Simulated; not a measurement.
Geometry optimisation: input, command and trajectory.

```yaml
crystal:
  lattice:
    - [1.7670216387, 1.0201904187, 6.2180150682]
    - [-1.7670216387, 1.0201904187, 6.2180150682]
    - [0.0, -2.0403808376, 6.2180150682]
  atoms:
    - { symbol: Li, position: [0.222, 0.222, 0.222] }
    - { symbol: Li, position: [0.778, 0.778, 0.778] }
    - { symbol: Ge, position: [0.0, 0.0, 0.0] }
    - { symbol: Hg, position: [0.5, 0.5, 0.5] }
basis:
  ecutwfc: 420
kpoints:
  mp_grid: { grid: [6, 6, 6] }
hamiltonian:
  xc: pbe
scf:
  occupations: { method: gaussian, width: 0.1 }
  lower_state_search: "off"
output:
  forces: true
  stress: true
  eigenvalues: true
relax:
  adjacent_minimum: "off"
  f_tol: 0.04
  max_steps: 70
  cell: { stress_tol: 0.4 }
```

```bash
dft run input.yaml --threads 1 --pin off --max-ram 2560MiB --backend cpu --events-out ev --progress --plain --runs-dir out
```

Computed with DFT PBE, scalar-relativistic, plane waves, PAW.

Of 19 frames 10 are shown, positions in Å and forces in eV/Å; the SCF threshold varies from step to step. Steps run on the plane waves of an earlier cell, with a Pulay correction in the pressure. The basis is chosen afresh for the last frame, the zero of the energies, and at times for earlier ones too; energy and pressure can step there, also at an unchanged geometry. Here that happened at step 14 (-52 meV/atom, 3.7 GPa); frames between the last choice of the basis and such a step carry an error that grows, as the cell changes, to that size.

```xyz
4
Lattice="1.7670 1.0202 6.2180 -1.7670 1.0202 6.2180 0.0000 -2.0404 6.2180" Properties=species:S:1:pos:R:3:forces:R:3 pbc="T T T" step=1 free_energy_over_end_meV_per_atom=574.62 pressure_GPa=13.20
Li    0.0000    0.0000    4.1412    0.0000    0.0000    2.2733
Li    0.0000    0.0000   14.5128    0.0000    0.0000   -2.2733
Ge    0.0000    0.0000    0.0000    0.0000    0.0000    0.0000
Hg    0.0000    0.0000    9.3270    0.0000    0.0000    0.0000
4
Lattice="1.8175 1.0493 6.4864 -1.8175 1.0493 6.4864 0.0000 -2.0986 6.4864" Properties=species:S:1:pos:R:3:forces:R:3 pbc="T T T" step=3 free_energy_over_end_meV_per_atom=225.46 pressure_GPa=2.52
Li    0.0000    0.0000    4.7264    0.0000    0.0000    0.6065
Li    0.0000    0.0000   14.7328    0.0000    0.0000   -0.6065
Ge    0.0000    0.0000    0.0000    0.0000    0.0000    0.0000
Hg    0.0000    0.0000    9.7296    0.0000    0.0000    0.0000
4
Lattice="1.7677 1.0206 7.0802 -1.7677 1.0206 7.0802 0.0000 -2.0412 7.0802" Properties=species:S:1:pos:R:3:forces:R:3 pbc="T T T" step=5 free_energy_over_end_meV_per_atom=161.21 pressure_GPa=0.70
Li    0.0000    0.0000    5.3832    0.0000    0.0000    0.0373
Li    0.0000    0.0000   15.8575    0.0000    0.0000   -0.0373
Ge    0.0000    0.0000    0.0000    0.0000    0.0000    0.0000
Hg    0.0000    0.0000   10.6203    0.0000    0.0000    0.0000
4
Lattice="1.6865 0.9737 7.6944 -1.6865 0.9737 7.6944 0.0000 -1.9474 7.6944" Properties=species:S:1:pos:R:3:forces:R:3 pbc="T T T" step=7 free_energy_over_end_meV_per_atom=135.39 pressure_GPa=-0.32
Li    0.0000    0.0000    5.8987    0.0000    0.0000   -0.0538
Li    0.0000    0.0000   17.1845    0.0000    0.0000    0.0538
Ge    0.0000    0.0000    0.0000    0.0000    0.0000    0.0000
Hg    0.0000    0.0000   11.5416    0.0000    0.0000    0.0000
4
Lattice="1.5447 0.8918 8.3075 -1.5447 0.8918 8.3075 0.0000 -1.7837 8.3075" Properties=species:S:1:pos:R:3:forces:R:3 pbc="T T T" step=9 free_energy_over_end_meV_per_atom=118.70 pressure_GPa=-2.02
Li    0.0000    0.0000    6.3633    0.0000    0.0000   -0.1431
Li    0.0000    0.0000   18.5591    0.0000    0.0000    0.1431
Ge    0.0000    0.0000    0.0000    0.0000    0.0000    0.0000
Hg    0.0000    0.0000   12.4612    0.0000    0.0000    0.0000
4
Lattice="1.5668 0.9046 8.1204 -1.5668 0.9046 8.1204 0.0000 -1.8092 8.1204" Properties=species:S:1:pos:R:3:forces:R:3 pbc="T T T" step=11 free_energy_over_end_meV_per_atom=114.46 pressure_GPa=-0.81
Li    0.0000    0.0000    6.1397    0.0000    0.0000    0.2076
Li    0.0000    0.0000   18.2215    0.0000    0.0000   -0.2076
Ge    0.0000    0.0000    0.0000    0.0000    0.0000    0.0000
Hg    0.0000    0.0000   12.1806    0.0000    0.0000    0.0000
4
Lattice="1.5507 0.8953 8.1366 -1.5507 0.8953 8.1366 0.0000 -1.7906 8.1366" Properties=species:S:1:pos:R:3:forces:R:3 pbc="T T T" step=13 free_energy_over_end_meV_per_atom=111.03 pressure_GPa=0.01
Li    0.0000    0.0000    6.1956    0.0000    0.0000   -0.0009
Li    0.0000    0.0000   18.2143    0.0000    0.0000    0.0009
Ge    0.0000    0.0000    0.0000    0.0000    0.0000    0.0000
Hg    0.0000    0.0000   12.2049    0.0000    0.0000    0.0000
4
Lattice="1.5468 0.8930 8.4114 -1.5468 0.8930 8.4114 0.0000 -1.7861 8.4114" Properties=species:S:1:pos:R:3:forces:R:3 pbc="T T T" step=15 free_energy_over_end_meV_per_atom=29.46 pressure_GPa=2.26
Li    0.0000    0.0000    6.4164    0.0000    0.0000    0.0063
Li    0.0000    0.0000   18.8179    0.0000    0.0000   -0.0063
Ge    0.0000    0.0000    0.0000    0.0000    0.0000    0.0000
Hg    0.0000    0.0000   12.6171    0.0000    0.0000    0.0000
4
Lattice="1.5291 0.8828 9.0180 -1.5291 0.8828 9.0180 0.0000 -1.7657 9.0180" Properties=species:S:1:pos:R:3:forces:R:3 pbc="T T T" step=17 free_energy_over_end_meV_per_atom=1.05 pressure_GPa=0.39
Li    0.0000    0.0000    6.8947    0.0000    0.0000   -0.0010
Li    0.0000    0.0000   20.1592    0.0000    0.0000    0.0010
Ge    0.0000    0.0000    0.0000    0.0000    0.0000    0.0000
Hg    0.0000    0.0000   13.5270    0.0000    0.0000    0.0000
4
Lattice="1.5331 0.8851 9.0708 -1.5331 0.8851 9.0708 0.0000 -1.7702 9.0708" Properties=species:S:1:pos:R:3:forces:R:3 pbc="T T T" step=19 free_energy_over_end_meV_per_atom=0.00 pressure_GPa=0.01
Li    0.0000    0.0000    6.9354    0.0000    0.0000    0.0101
Li    0.0000    0.0000   20.2770    0.0000    0.0000   -0.0101
Ge    0.0000    0.0000    0.0000    0.0000    0.0000    0.0000
Hg    0.0000    0.0000   13.6062    0.0000    0.0000    0.0000
```

The start puts this composition into another compound's structure type, which needn't suit it. At the end the space group is R-3m (tolerance 0.05 Å).

It took 56 s on 1 thread of Arm Neoverse V2, on a shared host, peak memory 0.4 GiB.

The k mesh is coarse. Spin–orbit coupling is left out, which can shift energies with elements as heavy as these.